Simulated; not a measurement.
Relaxed MoS2 (3R-MoS2 type, space group R3m):

```yaml
crystal:
  lattice:
    - [1.57661, 0.91026, 5.99789]
    - [-1.57661, 0.91026, 5.99789]
    - [0.00000, -1.82051, 5.99789]
  atoms:
    - { symbol: Mo, position: [0.00002, 0.00002, 0.00002] }
    - { symbol: S, position: [0.75353, 0.75353, 0.75353] }
    - { symbol: S, position: [0.57975, 0.57975, 0.57975] }
```

In this cell atom 1 (Mo, nearest neighbour S at 2.399 Å; its periodic images, 3.15 Å or more away, move with it) is moved by s along Cartesian z, unit vector (0.000, 0.000, 1.000); all other atoms and the cell stay fixed.

Computed with PBE-D3(BJ) (plane waves to 420 eV, PAW, scalar-relativistic). k mesh 10×10×10 (Γ-centred), Fermi-Dirac smearing 0.05 eV. Energies are smeared free energies. As the smearing reaches across the gap at some points, energies and forces of such displacements shift with the k mesh and the smearing. MoS2 is run without spin polarisation. MoS2 was relaxed with its symmetry unable to fall. The PAW data are the program's earlier set. This is one of several known forms of MoS2; the measured ambient cells at hand have space group No. 194. The zero of ΔE is the undisplaced structure. The last digit holds for this mesh only.

| s (Å) | ΔE (meV/cell) |
|---|---|
| -0.720 | 5611.8 |
| -0.576 | 3914.6 |
| -0.432 | 2447.8 |
| -0.288 | 1203.2 |
| -0.144 | 311.9 |
| 0.000 | 0.0 |
| 0.144 | 311.9 |
| 0.288 | 1200.6 |
| 0.432 | 2433.5 |
| 0.576 | 3890.6 |
| 0.720 | withheld |

Question: Fit a polynomial form (powers 2, 3, 4) to the given rows and predict ΔE at s = 0.720.

Answer: Least squares on the 10 given rows: ΔE = (14340)·s² + (-232.6)·s³ + (-7240)·s⁴, in meV/cell with s in Å; root-mean-square residual 44.11 meV/cell. At 0.720 the fit gives 5401.4 meV/cell; the calculation gives 5567.3 meV/cell, so the extrapolation is off by -165.9 (-3.0 %). The quadratic term alone would give 7433.9 meV/cell.

(For displaced atoms, the force is minus the slope of the energy, and its curvature is a force constant, which sets phonon frequencies.)
